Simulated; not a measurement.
Relaxation of ScBi₂

The calculation used DFT PBEsol, scalar-relativistic, plane waves, PAW. Run with 420 eV cutoff, 8×8×10 k-mesh, Gaussian smearing of 0.10 eV, no spin polarisation.

What was changed in ScGa2: Ga → Bi on all its sites, cell and atoms relaxed.

Spin–orbit coupling is left out, which can shift energies with elements as heavy as these.

Command:

```bash
dft run input.yaml --threads 1 --pin off --max-ram 2560MiB --backend cpu --events-out ev --progress --plain --runs-dir out
```

Input:

```yaml
crystal:
  lattice:
    - [2.4539478174, -7.992684564, 0.0]
    - [2.4539478174, 7.992684564, 0.0]
    - [0.0, 0.0, 4.042564326]
  atoms:
    - { symbol: Sc, position: [0.6506577071, 0.3493422929, 0.0] }
    - { symbol: Sc, position: [0.3493422929, 0.6506577071, 0.0] }
    - { symbol: Bi, position: [0.8137833737, 0.1862166263, 0.5] }
    - { symbol: Bi, position: [0.1862166263, 0.8137833737, 0.5] }
    - { symbol: Bi, position: [0.5, 0.5, 0.5] }
    - { symbol: Bi, position: [0.0, 0.0, 0.0] }
basis:
  ecutwfc: 420
kpoints:
  mp_grid: { grid: [8, 8, 10] }
hamiltonian:
  xc: pbesol
scf:
  occupations: { method: gaussian, width: 0.1 }
output:
  forces: true
  stress: true
  eigenvalues: true
  write_density: true
  write_potential: true
  elf: true
  volumetric_format: npy
relax:
  adjacent_minimum: "off"
  f_tol: 0.01
  max_steps: 60
  cell: { stress_tol: 0.1 }
```

F is the free energy. Steps run on the plane waves of an earlier cell, but the last one, and at times one on the way, on a freshly chosen basis, so a repeated geometry can differ a little in energy.

Steps:

```tsv
step	F − F(1) (eV)	largest force component (eV/Å)	V (Å³/atom)	P (GPa)
1	0.0000	0.057	26.430	0.32
2	-0.0009	0.021	26.648	-0.27
3	-0.0017	0.003	26.548	-0.02
4	-0.0018	0.003	26.548	-0.02
```

Relaxed structure:

```
CELL_PARAMETERS angstrom
2.45700 -7.98527 0.00000
2.45700 7.98527 0.00000
0.00000 0.00000 4.05942
ATOMIC_POSITIONS crystal
Sc 0.65104 0.34896 0.00000
Sc 0.34896 0.65104 0.00000
Bi 0.81455 0.18545 0.50000
Bi 0.18545 0.81455 0.50000
Bi 0.50000 0.50000 0.50000
Bi 0.00000 0.00000 0.00000
```

Symmetry: Cmmm, No. 65, orthorhombic system. The conventional cell has a = 4.914 Å, b = 15.971 Å, c = 4.059 Å, α = 90.00°, β = 90.00°, γ = 90.00°. Sc (site symmetry m2m) has 10 Bi at 3.15 to 3.44 Å as nearest neighbours. Bi (site symmetry m2m) has 4 Bi at 3.21 to 3.59 Å and 6 Sc at 3.23 to 3.31 Å as nearest neighbours. Bi (site symmetry mmm) has 4 Sc at 3.15 Å and 4 Bi at 3.19 Å as nearest neighbours. Around Bi (site symmetry mmm) lie 8 Bi at 3.19 to 3.59 Å and 4 Sc at 3.44 Å.

The run converged. The run took 4.4 min on 1 thread of Intel(R) Xeon(R) Platinum 8259CL CPU @ 2.50GHz (Skylake/Cascade Lake) (shared host), peak memory 1 GiB.